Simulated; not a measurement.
Input file for the program:

Input:
```yaml
crystal:
  lattice:
    - [0.0, 2.4019164524, 2.4019164524]
    - [2.4019164524, 0.0, 2.4019164524]
    - [2.4019164524, 2.4019164524, 0.0]
  atoms:
    - { symbol: Na, position: [0.0, 0.0, 0.0] }
    - { symbol: H, position: [0.5, 0.5, 0.5] }
kpoints:
  mp_grid: { grid: [7, 7, 7] }
hamiltonian:
  xc: hse06
  pseudopotentials: { kind: paw }
scf:
  occupations: { method: fixed }
checkpoint: { read: static.run }
output: { bader: true, populations: true }
```

Output (shortened):

```
WARN checkpoint.read: basis.xc_grid differs: saved 2, current 1 (points along each axis for each point of the dense box …
WARN checkpoint.read: where the exact-exchange loop starts from the saved orbitals it accepts no state on its first cycle, because this run solves another …
Pseudopotential: Na, paw, valence charge 9
Pseudopotential: H, paw, valence charge 1
Functional definition: HSE06
davidson cushion auto → on  (no smearing: the cushion is to keep the highest requested band from converging to the state above it …
Crystal: 2 atoms, lattice volume = 27.714 Å³
Basis set: ecut = 420 eV, 537 PW (Γ)
Bands: 9, of which v1, the nominal top of the filled ones, is band 5 counted from 1 (4 counted from 0)
Symmetry: 48 space group operations
Space group: Fm-3m (ITA 225), of the structure as read, at distance tolerance 3.0e-5 Å
k-points: 20 of 343
Exchange kernel: α = 0.2500, screened, ω = 0.2079 Å⁻¹, Wigner–Seitz truncation, v(0) = 1046.5908 eV·Å³, q-mesh 7×7×7, nearest image of the exchange supercell L …
Frozen-core exchange: fock
iter 1 solved again at ethr=1.01e-9 eV; its pass at ethr=1.00e-1 eV (dr2=1.01e-7 eV) is discarded
SCF iter   1: F=—  HF=-1502.902326 eV  |F-HF|=—  |Δ(HF+E_count)|=         —  Δρ=2.38e-5  dr2=1.77e-7  ethr=1.01e-9  ⟨swp⟩=3.9  Hψ=911  notcnv=0
preconditioner: auto → none
SCF iter   2: F=-1502.902326 eV  HF=-1502.902326 eV  |F-HF|=5.37e-9  |Δ(HF+E_count)|=   5.70e-8  Δρ=6.16e-6  dr2=2.77e-8  ethr=1.01e-9  ⟨swp⟩=2.8  Hψ=460  notcnv=0
SCF 1 converged in 2 iterations: F = -1502.902326 eV  dr2 = 2.77e-8
hybrid outer 1: dexx = +3.389e-8 eV, tail = 4.93e-7 eV
Crystal: 2 atoms, lattice volume = 27.714 Å³
Exchange kernel: α = 0.2500, screened, ω = 0.2079 Å⁻¹, Wigner–Seitz truncation, v(0) = 1046.5908 eV·Å³, q-mesh 7×7×7, nearest image of the exchange supercell L …
Frozen-core exchange: fock
SCF iter   1: F=—  HF=-1502.902330 eV  |F-HF|=—  |Δ(HF+E_count)|=         —  Δρ=1.30e-5  dr2=4.23e-8  ethr=2.46e-8  ⟨swp⟩=2.0  Hψ=440  notcnv=0
preconditioner: auto → none
iter 2 solved again at ethr=2.42e-11 eV; its pass at ethr=3.59e-10 eV (dr2=2.42e-9 eV) is discarded
SCF iter   2: F=-1502.902330 eV  HF=-1502.902330 eV  |F-HF|=1.41e-9  |Δ(HF+E_count)|=   1.47e-8  Δρ=3.25e-6  dr2=7.24e-9  ethr=2.42e-11  ⟨swp⟩=2.0  Hψ=889  notcnv=0
SCF 2 converged in 2 iterations: F = -1502.902330 eV  dr2 = 7.24e-9
hybrid outer 2: dexx = +2.017e-8 eV, tail = 2.02e-8 eV, Δε = 5.73e-4 eV (about 2.29e-4 eV left of the loop's levels)
hybrid SCF converged: 2 outer / 4 inner (+0 warm-up), last move |dexx| = 2.02e-8 eV, tail = 2.02e-8 eV
Stability not checked (fock_operator)
Free energy (F): -1502.902330 eV
Frozen-core exchange: fock
Harris-Foulkes:  -1502.902330 eV  (|F-HF|=1.41e-9)
Internal energy: -1502.902330 eV  (E = F + TS)
E sigma→0 (E₀):  -1502.902330 eV
Fermi energy:    0.077688 eV
--- Per-component energies (eV) ---
  E_band       = -255.034726
  E_kinetic    = 134.628246
  E_local      = -1325.078920  (includes V_loc(G=0)·N_el)
  E_nonlocal   = 116.726961
  E_hartree    = 475.711780
  E_xc         = -39.012421
  E_vxc        = -49.678354  (∫ρ·V_xc dr)
  E_exx        = -44.644942  (= α·E_x^exact, valence–valence)
  E_paw        = -228.325352  (= ΣΔE_a)
  E_vpaw       = 6.234761  (= ΣTr[D̂ρ^β])
  E_aug_tail   = -0.000976  (compensation charges beyond the density's cutoff)
  E_ewald      = -592.872793
  E_core_change = -0.033912  (= ΣΔE_core)
  E_smearing   =  0.000000  (= −TS)
  E_closure    = 0.000000  (closes the sum)
  Σ components = -1502.902330   (vs F -1502.902330, Δ=-2.27e-13)
  [band-id]    e_kinetic+e_local+e_nonlocal+2·e_hartree+e_vxc+2·e_exx+e_vpaw+e_augmentation_tail = -255.034608   (vs E_band -255.034726, Δ=1.18e-4)
--- Band table (eV; the first three rows and the last of 20) ---
  k-point 0: bands = ["-53.9939", "-24.1240", "-24.1240", "-24.1240", "-3.8254", "12.3217", "17.2472"]
  k-point 1: bands = ["-53.9926", "-24.1423", "-24.1261", "-24.1261", "-3.4323", "10.9999", "14.3282"]
  k-point 2: bands = ["-53.9895", "-24.1829", "-24.1307", "-24.1307", "-2.3456", "7.9345", "12.9787"]
  k-point 19: bands = ["-53.9847", "-24.1842", "-24.1806", "-24.1525", "0.0777", "7.0778", "7.3995"]
  guard bands above this table: 2 of the run's 9 bands. The solve was not asked for them (output.publish_guard_bands: true or output.eigenvalues …
--- Löwdin populations: 2 sites ---
  site symbol       q [e]
     0     Na      8.3881
     1      H      1.5882
  spilling = 0.002365 (of n_electrons = 10.000000)
--- Bader charges: 2 sites ---
  site symbol  charge [e]  shift [e]
     0     Na      0.8192     0.0001
     1      H     -0.8192     0.0001
  shift: an alarm, by how much a part of what the PAW files miss would move the charge. Where it is large, compare
  with a run on PAW files of another source; a small one proves nothing
  estimated error of the sums over rays = 8.4e-5 e
```

Cost: about 17 core-seconds (a rough figure) on shared cores.

The HSE06 relaxation kept the symmetry of its start.

Potentials: the later of the program's two PAW sets.

The program is a plane-wave DFT code.
